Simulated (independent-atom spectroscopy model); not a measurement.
**Gd₃Ge₅: electron backscattering and penetration**

Material: Gd₃Ge₅, density 8.013 g/cm³ (from a cell in the Crystallography Open Database). Monte Carlo simulation with 6000 electron tracks, free-atom Dirac elastic cross sections and the Joy-Luo stopping power; no straggling, secondaries or channelling.

Input settings:

```yaml
task: "sem"
elements: ["Gd", "Ge"]
counts: [3, 5]
density: 8.013   # g/cm^3
beam_energy: [5, 30, 50]   # keV
tilt: 0   # deg
```

Beam tilt 0° from the normal.

```csv
beam (keV),backscatter coefficient,mean exit energy / beam energy,depth holding 99 % of tracks (nm),median deposition depth (nm),radius holding 90 % of exits (nm)
5,0.37,0.73,140,42,69
30,0.40,0.74,2300,680,1300
50,0.41,0.75,5400,1500,2800
```

Run: 2.9 s of CPU time on 1 thread of Intel(R) Xeon(R) Processor @ 2.60GHz (shared host), peak memory 0.87 GiB.
